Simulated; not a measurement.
## BiBrO: vacancy hop by nudged elastic band

Run with:

```bash
dft run input.yaml --threads 4 --pin off --max-ram 8192MiB --backend cpu --events-out ev --progress --plain --runs-dir out
```

Input:

```yaml
crystal:
  lattice:
    - [7.764838, 0.0, 0.0]
    - [0.0, 7.764838, 0.0]
    - [0.0, 0.0, 8.03225]
  atoms:
    - { symbol: Bi, position: [0.00205818, 0.2480464, 0.15190565] }
    - { symbol: Bi, position: [0.2517565, -0.00528992, 0.85160895] }
    - { symbol: O, position: [-0.00296921, -0.00054365, 0.00270046] }
    - { symbol: O, position: [0.24868458, 0.24751263, 4.843e-05] }
    - { symbol: Br, position: [-0.00239634, 0.2519214, 0.65091165] }
    - { symbol: Br, position: [0.25527713, 0.00242443, 0.34866997] }
    - { symbol: Bi, position: [0.00615357, 0.75342715, 0.14985311] }
    - { symbol: Bi, position: [0.24835824, 0.4999571, 0.84214572] }
    - { symbol: O, position: [-0.00065418, 0.50122489, -0.00257716] }
    - { symbol: O, position: [0.25017796, 0.75080731, 0.00478301] }
    - { symbol: Br, position: [-0.00352875, 0.75113132, 0.65298131] }
    - { symbol: Br, position: [0.24699699, 0.50260747, 0.34974041] }
    - { symbol: Bi, position: [0.49889109, 0.24641809, 0.15569732] }
    - { symbol: Bi, position: [0.74488473, 0.00052474, 0.84610589] }
    - { symbol: O, position: [0.4995319, 0.00266811, -0.00163458] }
    - { symbol: O, position: [0.75187431, 0.24626993, -0.00046437] }
    - { symbol: Br, position: [0.49929274, 0.24315563, 0.6465852] }
    - { symbol: Br, position: [0.75355251, 0.00241839, 0.35087167] }
    - { symbol: Bi, position: [0.4998865, 0.75406126, 0.14972264] }
    - { symbol: Bi, position: [0.75097191, 0.5001607, 0.8475225] }
    - { symbol: O, position: [0.75310516, 0.75215428, 0.00364472] }
    - { symbol: Br, position: [0.5053575, 0.75251866, 0.65148054] }
    - { symbol: Br, position: [0.74967476, 0.49644109, 0.34962518] }
kpoints:
  mp_grid: { grid: [2, 2, 2] }
magnetization:
  spin_polarized: false
scf:
  occupations: { method: cold, width: 0.15 }
hamiltonian:
  pseudopotentials: { kind: paw }
  xc: pbe
basis:
  ecutwfc: 420
neb:
  images: 3
  relax_end_points: true
  climbing: true
  f_tol: 0.05
  max_iterations: 40
  order_check: false
  final_atoms:
    - { symbol: Bi, position: [0.00205818, 0.2480464, 0.15190565] }
    - { symbol: Bi, position: [0.2517565, -0.00528992, 0.85160895] }
    - { symbol: O, position: [-0.00296921, -0.00054365, 0.00270046] }
    - { symbol: O, position: [0.24868458, 0.24751263, 4.843e-05] }
    - { symbol: Br, position: [-0.00239634, 0.2519214, 0.65091165] }
    - { symbol: Br, position: [0.25527713, 0.00242443, 0.34866997] }
    - { symbol: Bi, position: [0.00615357, 0.75342715, 0.14985311] }
    - { symbol: Bi, position: [0.24835824, 0.4999571, 0.84214572] }
    - { symbol: O, position: [-0.00065418, 0.50122489, -0.00257716] }
    - { symbol: O, position: [0.50195441, 0.49651872, 0.00131518] }
    - { symbol: Br, position: [-0.00352875, 0.75113132, 0.65298131] }
    - { symbol: Br, position: [0.24699699, 0.50260747, 0.34974041] }
    - { symbol: Bi, position: [0.49889109, 0.24641809, 0.15569732] }
    - { symbol: Bi, position: [0.74488473, 0.00052474, 0.84610589] }
    - { symbol: O, position: [0.4995319, 0.00266811, -0.00163458] }
    - { symbol: O, position: [0.75187431, 0.24626993, -0.00046437] }
    - { symbol: Br, position: [0.49929274, 0.24315563, 0.6465852] }
    - { symbol: Br, position: [0.75355251, 0.00241839, 0.35087167] }
    - { symbol: Bi, position: [0.4998865, 0.75406126, 0.14972264] }
    - { symbol: Bi, position: [0.75097191, 0.5001607, 0.8475225] }
    - { symbol: O, position: [0.75310516, 0.75215428, 0.00364472] }
    - { symbol: Br, position: [0.5053575, 0.75251866, 0.65148054] }
    - { symbol: Br, position: [0.74967476, 0.49644109, 0.34962518] }
```

Origin of the cell: a database entry, scaled a little.

The cell is 2×2×1 cells of BiBrO with one O taken out; atom 10 (O) hops into the empty site, 2.78 Å away before the end points are relaxed. All atoms were shaken by about 0.02 Å first.

Output (shortened):

```
Warning: neb: disabling space-group detection — the band's intermediate images generally break the endpoint symmetry, so no spatial operation reduces the k-mesh or symmetrises the density, ex […]
Pseudopotentials: kind: paw
Pseudopotential: Bi, paw, valence charge 15, recommended cutoff 420 eV (normal), Bi.paw
Pseudopotential: O, paw, valence charge 6, recommended cutoff 420 eV (normal), O.paw
Pseudopotential: Br, paw, valence charge 7, recommended cutoff 420 eV (normal), Br.paw
Functional definition: PBE
  exchange = pbe_x(kappa = kappa, mu = beta*pi^2/3)
  correlation = pbe_c(beta = beta)
parallel-image band execution: 3 concurrent image workers
NEB image 0
Crystal: 23 atoms, lattice volume = 484.286 Å³
Basis set: ecut = 420 eV, 9431 PW (Γ), exchange–correlation on 108×108×108 points (8 copies of the dense FFT grid, shifted against one another)
[… 9 lines left out …]
Initial density: superposition of atomic densities (neutral atoms: chi_scale 0, normalization atom), corrected by the library's trained network
Functional: x = pbe(κ = 0.804, μ = 0.219515), c = pbe(β = 0.066725)
SCF iter   1: F=—  HF=-125414.909883 eV  Δρ=2.32e-3  dr2=4.99e-2
SCF iter   2: F=—  HF=-125414.902519 eV  S|Δr|=   1.55e-5  Δρ=1.38e-3  dr2=1.64e-2
SCF iter   3: F=—  HF=-125414.901251 eV  S|Δr|=   3.20e-5  Δρ=3.95e-4  dr2=1.07e-3
[… 3 lines left out …]
SCF iter   7: F=-125414.901757 eV  HF=-125414.901757 eV  S|Δr|=   3.09e-8  Δρ=1.18e-6  dr2=9.03e-9
SCF iter   8: F=—  HF=-125414.901808 eV  Δρ=3.30e-7  dr2=6.73e-10
SCF iter   9: F=-125414.901808 eV  HF=-125414.901808 eV  S|Δr|=  1.78e-11  Δρ=1.25e-7  dr2=1.41e-10
NEB iter   1: max|band force component| = 7.486e0 eV/Å  barrier→ = 3.9365 eV  barrier← = 3.9596 eV  Δτ_max = 0.2000 Å  (49 SCF iters)
NEB iter   2: max|band force component| = 1.600e0 eV/Å  barrier→ = 2.3684 eV  barrier← = 2.3915 eV  Δτ_max = 0.1190 Å  (28 SCF iters)
NEB iter   3: max|band force component| = 1.003e0 eV/Å  barrier→ = 1.9100 eV  barrier← = 1.9332 eV  Δτ_max = 0.1101 Å  (27 SCF iters)
NEB iter   4: max|band force component| = 4.662e-1 eV/Å  barrier→ = 1.7551 eV  barrier← = 1.7782 eV  CI = image 2  Δτ_max = 0.1147 Å  (24 SCF iters)
NEB iter   5: max|band force component| = 3.061e-1 eV/Å  barrier→ = 1.7147 eV  barrier← = 1.7379 eV  CI = image 2  Δτ_max = 0.0902 Å  (20 SCF iters)
NEB iter   6: max|band force component| = 1.930e-1 eV/Å  barrier→ = 1.6951 eV  barrier← = 1.7182 eV  CI = image 2  Δτ_max = 0.0752 Å  (20 SCF iters)
NEB iter   7: max|band force component| = 1.662e-1 eV/Å  barrier→ = 1.6688 eV  barrier← = 1.6919 eV  CI = image 2  Δτ_max = 0.0627 Å  (22 SCF iters)
NEB iter   8: max|band force component| = 1.523e-1 eV/Å  barrier→ = 1.6422 eV  barrier← = 1.6654 eV  CI = image 2  Δτ_max = 0.0712 Å  (22 SCF iters)
NEB iter   9: max|band force component| = 2.232e-1 eV/Å  barrier→ = 1.6232 eV  barrier← = 1.6464 eV  CI = image 2  Δτ_max = 0.0357 Å  (22 SCF iters)
NEB iter  10: max|band force component| = 1.498e-1 eV/Å  barrier→ = 1.6150 eV  barrier← = 1.6381 eV  CI = image 2  Δτ_max = 0.0357 Å  (22 SCF iters)
NEB iter  11: max|band force component| = 1.458e-1 eV/Å  barrier→ = 1.6031 eV  barrier← = 1.6262 eV  CI = image 2  Δτ_max = 0.0308 Å  (19 SCF iters)
NEB iter  12: max|band force component| = 1.106e-1 eV/Å  barrier→ = 1.5895 eV  barrier← = 1.6127 eV  CI = image 2  Δτ_max = 0.0259 Å  (19 SCF iters)
NEB iter  13: max|band force component| = 9.312e-2 eV/Å  barrier→ = 1.5804 eV  barrier← = 1.6036 eV  CI = image 2  Δτ_max = 0.0267 Å  (19 SCF iters)
NEB iter  14: max|band force component| = 6.555e-2 eV/Å  barrier→ = 1.5743 eV  barrier← = 1.5975 eV  CI = image 2  Δτ_max = 0.0268 Å  (18 SCF iters)
NEB iter  15: max|band force component| = 3.336e-2 eV/Å  barrier→ = 1.5697 eV  barrier← = 1.5929 eV  CI = image 2  Δτ_max = 0.0166 Å  (18 SCF iters)
NEB iter  16: max|band force component| = 6.756e-2 eV/Å  barrier→ = 1.5686 eV  barrier← = 1.5917 eV  CI = image 2  Δτ_max = 0.0164 Å  (5 SCF iters)
NEB iter  17: max|band force component| = 3.280e-2 eV/Å  barrier→ = 1.5683 eV  barrier← = 1.5915 eV  CI = image 2  Δτ_max = 0.0000 Å  (17 SCF iters)
--- NEB band (5 images, 17 band iterations, 371 SCF iterations, 79 more in tests of the images' electronic states and relaxations of end points) ---
  forward barrier  = 1.568309 eV
  backward barrier = 1.591469 eV
  lagrangian_above_aufbau_ev (what the smearing adds, to first order; not taken off the barriers): saddle image +0.000955 eV, end points +0.000000 and +0.000000 eV
  climbing image's point = of an order that was not read
  energies are F+E_penalty+E_count in eV, relative to image 0
  image     s (Å)  Δ vs image 0  max|band force component| (eV/Å)
      0    0.0000      0.000000                                 —
      1    0.6326      0.477715                          3.280e-2
  *   2    1.2651      1.568309                          1.799e-2
      3    2.4329      0.692604                          1.316e-2
      4    3.6007     -0.023160                                 —
```

The converged band:

```json
{"image": "0", "path over all atoms (Å)": "0.00", "ΔF (eV)": "0.000", "O x": "1.93", "y": "5.84", "z (Å)": "0.00"}
{"image": "1", "path over all atoms (Å)": "0.63", "ΔF (eV)": "0.478", "O x": "2.19", "y": "5.58", "z (Å)": "0.00"}
{"image": "2", "path over all atoms (Å)": "1.27", "ΔF (eV)": "1.568", "O x": "2.53", "y": "5.24", "z (Å)": "0.00"}
{"image": "3", "path over all atoms (Å)": "2.43", "ΔF (eV)": "0.693", "O x": "3.34", "y": "4.43", "z (Å)": "0.00"}
{"image": "4", "path over all atoms (Å)": "3.60", "ΔF (eV)": "-0.023", "O x": "3.87", "y": "3.85", "z (Å)": "-0.04"}
```

Highest image (2), forces in eV/Å:

```xyz
23
Lattice="7.765 0.000 0.000 0.000 7.765 0.000 0.000 0.000 8.032" Properties=species:S:1:pos:R:3:forces:R:3 pbc="T T T" image=2
Bi   -0.023    2.030    1.233    0.000   -0.012   -0.005
Bi    1.939   -0.206    6.968   -0.008    0.012   -0.003
O    -0.177    0.180    0.000   -0.005    0.004    0.001
O     2.042    1.945    0.011    0.007    0.009    0.006
Br   -0.044    1.862    5.219    0.000    0.003   -0.002
Br    1.932   -0.048    2.769   -0.001   -0.001   -0.004
Bi    0.208    5.828    1.063   -0.005    0.009    0.009
Bi    1.975    3.692    6.569    0.000   -0.018   -0.007
O     0.051    3.837   -0.181    0.000    0.001    0.000
O     2.530    5.236    0.000    0.008   -0.007   -0.002
Br    0.049    5.834    5.264    0.000    0.003    0.002
Br    1.932    3.855    2.907    0.000    0.002   -0.004
Bi    3.871    1.860    1.424   -0.002   -0.008   -0.002
Bi    5.737    0.024    6.800    0.003    0.009    0.002
O     3.929   -0.048    0.181    0.004   -0.008   -0.001
O     5.653    2.114    0.000   -0.007    0.011    0.001
Br    3.920    1.877    5.161   -0.001    0.002   -0.005
Br    5.905    0.045    2.814   -0.002    0.001    0.003
Bi    4.075    5.792    1.464    0.009    0.003    0.009
Bi    5.907    3.897    6.608    0.006   -0.009   -0.003
O     5.821    5.725   -0.011   -0.003   -0.005   -0.005
Br    3.912    5.835    5.126   -0.002   -0.001    0.004
Br    5.889    3.847    2.871   -0.001    0.000    0.007
```

Barrier of this path: 1.57 eV forwards, 1.59 eV backwards, after 17 band iterations.

Caveats: no spin-orbit coupling, though heavy elements are present; the k mesh is coarse if the cell is a metal; a small cell with a neutral vacancy and no spin, whose shape can make like sites unlike; the cell is held at a rescaled volume, and strain moves barriers; the hop was drawn among near neighbours and need not be the easiest path; few images and a loose tolerance, and neither the top nor the ends were tested for their order.

Time: 12 min on 4 threads of Arm Neoverse V1 (shared host), peak memory 2.6 GiB, from the program's own first density.
